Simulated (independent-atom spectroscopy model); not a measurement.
**Ion backscattering of TaMnGe**

Material: TaMnGe, density 11.22 g/cm³ (from a DFT-relaxed cell). Simulated ion backscattering from a thin film (Rutherford cross sections with L'Ecuyer screening, mean atomic weights, no energy loss or resonances); ideal resolution, and atoms about as light as the ion give no peak.

Conditions: 0.2 MeV ¹H ions, scattering angle 150°.

```csv
energy (keV),assignment,relative intensity,kinematic factor,cross section (b/sr)
186.8,Mn,12.4,0.9339,22.8
189.9,Ge,20.2,0.9496,37.1
195.9,Ta,100.0,0.9794,183
```
